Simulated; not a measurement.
## Rayleigh speed from elastic constants

A comparison from first-principles data. A thin piezoelectric film on a fast substrate raises the frequency that a given finger pitch reaches and keeps the wave at the surface.

The reference row is 4H-SiC. Isotropic (polycrystal) averages. Wavelength 1.2 μm (twice a pitch of 0.6 μm); target 3.5 GHz. All rows have a gap at this level.

Methods, by column: v_l, v_t: PBE, elastic tensor, Hill average; density: PBE, relaxed cell.

The figures follow from the printed values by these rules: ν = (v_l² − 2v_t²)/(2(v_l² − v_t²)); v_R ≈ v_t (0.87 + 1.12ν)/(1 + ν); f = v_R/wavelength; pitch = v_R/2f.

| crystal | v_l (km/s) | v_t (km/s) | density (g/cm³) | Poisson ratio | Rayleigh speed (km/s) | frequency (GHz) | pitch for the target (nm) |
|---|---|---|---|---|---|---|---|
| MgS (rock salt) | 7.39 | 4.45 | 2.62 | 0.216 | 4.069 | 3.39 | 581 |
| CdSiP2 (chalcopyrite) | 5.72 | 3.19 | 3.88 | 0.274 | 2.947 | 2.46 | 421 |
| 4H-SiC, reference | 12.05 | 7.64 | 3.17 | 0.164 | 6.916 | 5.76 | 988 |
| Si (diamond type) | 8.69 | 5.23 | 2.28 | 0.216 | 4.782 | 3.99 | 683 |

Runs started from generated or typed cells of the structure named: MgS; CdSiP2; Si. Spin–orbit coupling is left out unless named.

Arithmetic for MgS:

1. ν = (7.39² − 2 × 4.45²)/(2 × (7.39² − 4.45²)) = 0.216
2. v_R = 4.45 × (0.87 + 1.12 × 0.216)/(1 + 0.216) = 4.069 km/s
3. f = 4.069/1.2 = 3.39 GHz
4. pitch for the target: 500 × 4.069/3.5 = 581 nm

By Rayleigh speed (highest first): 4H-SiC (6.916 ± 0.35), Si (4.782 ± 0.25), MgS (4.069 ± 0.21), CdSiP2 (2.947 ± 0.16). The ± follows from allowances picked for this note (v_l 5 %, v_t 5 %, 3 % for the model), carried to first order and added in quadrature; ≈ joins neighbours closer than their two ± added in quadrature. On this figure 0 of 3 candidates do clearly better than the reference.

Single-crystal speeds depend on cut and direction, and the film changes the speed. Where several phases of a formula are at hand, those over 0.1 eV/atom above the lowest were not drawn (by r²SCAN where it compared them, else by the largest value; a layered or molecular lowest phase counts only with a dispersion term); other phases could lie lower still. The rows are a sample of crystals with v_t over 3 km/s, picked without regard to agreement with measurement. Limits of the draw: gap over 0.3 eV, v_l over 1.45 v_t, v_t over 3 km/s; for moduli and speeds, an anisotropy index under 2.5, no layered crystals; no unfamiliar magnets, and cubic perovskites only if shown or known to be stable. As a rule kept out of such tables: 4f compounds, open-shell compounds run without a Hubbard term, cells found unstable in the tests at hand, cells close to a higher symmetry, and runs set to a pressure or over 12 % in volume from the crystal's fullest run.
